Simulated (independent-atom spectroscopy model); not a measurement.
X-ray reflectivity of SrTiO₃ / Ag / InP

Calculated: specular X-ray reflectivity by Parratt recursion with Névot-Croce roughness and Henke factors; no beam divergence or background; θ is the grazing angle of incidence, not 2θ. Photon energy 10000 eV; layers from the top.

```
 layer  density (g/cm³)  thickness (nm)  roughness of its top (nm)
SrTiO₃             5.03            12.2                       0.89
    Ag             9.26             7.5                       0.93
   InP             4.81       substrate                       0.87
```

```csv
θ (°),log₁₀ R
0.09,-0.01
0.13,-0.02
0.17,-0.03
0.21,-0.04
0.25,-0.08
0.29,-0.35
0.33,-0.93
0.37,-0.74
0.41,-1.01
0.45,-1.81
0.49,-2.94
0.53,-2.41
0.57,-2.78
0.61,-3.13
0.65,-2.67
0.69,-2.66
0.73,-3.06
0.77,-3.94
0.81,-3.53
0.85,-3.31
0.89,-3.51
0.93,-4.14
0.97,-4.94
1.01,-4.52
1.05,-4.69
1.09,-6.08
1.13,-5.07
1.17,-4.60
1.21,-4.62
1.25,-5.00
1.29,-5.97
1.33,-6.16
1.37,-5.72
1.41,-5.90
1.45,-6.61
1.49,-6.67
1.53,-6.31
1.57,-6.43
1.61,-7.03
1.65,-7.76
```

The reflectivity stays below one half from 0.29° on. Away from its ends the grid shows 8 minima deeper than 0.02 in log₁₀ R, and log₁₀ R is -7.8 at 1.65°.
